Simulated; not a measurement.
KNbO₃:
```
CELL_PARAMETERS angstrom
      4.02649     0.00000     0.00000
      0.00000     4.02649     0.00000
      0.00000     0.00000     4.02649
ATOMIC_POSITIONS crystal
  K  0.00000 0.00000 0.00000
  Nb 0.50000 0.50000 0.50000
  O  0.00000 0.50000 0.50000
  O  0.50000 0.00000 0.50000
  O  0.50000 0.50000 0.00000
```

Relaxed with PBE. Special points in fractions of this cell's reciprocal vectors: Γ (0.000, 0.000, 0.000); X (0.000, 0.500, 0.000); M (0.500, 0.500, 0.000); R (0.500, 0.500, 0.500).

### Question
List the band energies nearest the valence-band maximum at these points for plane-wave PAW PBE.

### Answer
In eV from the valence-band maximum; about four levels below and three above (degenerate sets whole), none deeper than 8.9 eV; points with the same levels are listed once.

| k | below | above |
|---|---|---|
| Γ | -1.03 -1.03 -1.03 -0.65 -0.65 -0.65 | 1.53 1.53 1.53 |
| X | -2.05 -1.46 -0.85 -0.85 | 1.64 4.07 4.07 |
| M | -1.52 -1.39 -1.39 -0.04 | 4.10 4.10 5.11 |
| R | -3.81 -3.81 -3.81 0.00 0.00 0.00 | 5.22 5.22 5.22 |

Space group Pm-3m (cubic perovskite). This is a known high-temperature phase of the composition, computed here at zero pressure and temperature. The cell was relaxed with PBE under the symmetry of its start. At this level the phase is dynamically unstable (imaginary phonons). No spin polarisation was allowed. Scalar-relativistic: spin–orbit coupling is off unless named, which matters more the heavier the elements.

Potentials: the later of the program's two PAW sets.
